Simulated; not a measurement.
GaAs in space group P6_3mc (No. 186; Pearson symbol hP12), DFT-PBE with PAW potentials. The conduction-band minimum lies at Γ, with 1 equivalent valley. Second derivatives d²E/dk² of the lowest band at one valley (eV·Å²), along Cartesian directions:

| direction | d²E/dk² |
|---|---|
| [100] | 710.0 |
| [010] | 710.0 |
| [001] | 589.1 |
| [110] | 710.0 |
| [101] | 649.9 |
| [011] | 649.9 |

### Question
Find the principal effective masses, the density-of-states mass and the conductivity mass.

### Answer
Off-diagonal terms follow from H_xy = H[110] − (H_xx + H_yy)/2, and m*/mₑ = 7.620 eV·Å² over each eigenvalue: 0.011, 0.011, 0.013. One valley's DOS mass (m₁m₂m₃)^(1/3) = 0.011, conductivity mass 3/(Σ 1/mᵢ) = 0.011 mₑ.

### Question
What effective density of states Nc follows at 300 K for parabolic valleys?

### Answer
Nc = 2.509e19 × 1 × (0.011)^(3/2) ≈ 2.9e16 cm⁻³.

The cell is a constructed one: a structure type filled with these elements; the Crystallography Open Database copy checked does not list it. It is not the phase usual at ambient conditions (space group No. 216). Symmetry was held in the PBE relaxation; its stability against distortions is not shown here. Scalar-relativistic: spin–orbit coupling is off unless named, which matters more the heavier the elements.

Potentials: the later of the program's two PAW sets.

Edges and masses are those of Kohn–Sham bands, whose gap is no quasiparticle gap.
